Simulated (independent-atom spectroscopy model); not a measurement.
Calculated: angle-resolved photoelectron peak ratio of a uniform film on a substrate, with effective attenuation lengths from TPP-2M inelastic mean free paths (nominal band gaps) corrected for elastic scattering by the single-scattering albedo, Dirac-Hartree-Slater cross sections, magic-angle geometry in the dipole approximation. Angles are from the surface normal. Film Si₃N₄ (2.8 g/cm³) on MgO (3.58 g/cm³), photon energy 1486.7 eV, peaks N 1s (film) and Mg 1s (substrate).

Attenuation lengths: 2.35 nm for the film peak in the film, 0.572 nm for the substrate peak in the film and 0.545 nm in the substrate.

Q: The model is R = R∞·[1 − exp(−d/(L_f cos θ))]/exp(−d/(L_s cos θ)), with L_f and L_s the lengths of the film and substrate peaks in the film, and R∞ = 0.6076 the ratio of the two bulk signals. How thick is the film?

```
emission angle (°)  film/substrate ratio
                 0                  1.98
                10                  2.07
                20                  2.37
                30                  3.05
                40                  4.57
                45                  6.06
                50                  8.69
                55                  13.9
```

A: d = 1.2 nm. At normal emission 1 − exp(−d/L_f) = 0.400 and exp(−d/L_s) = 0.123, which gives R ≈ 1.98.
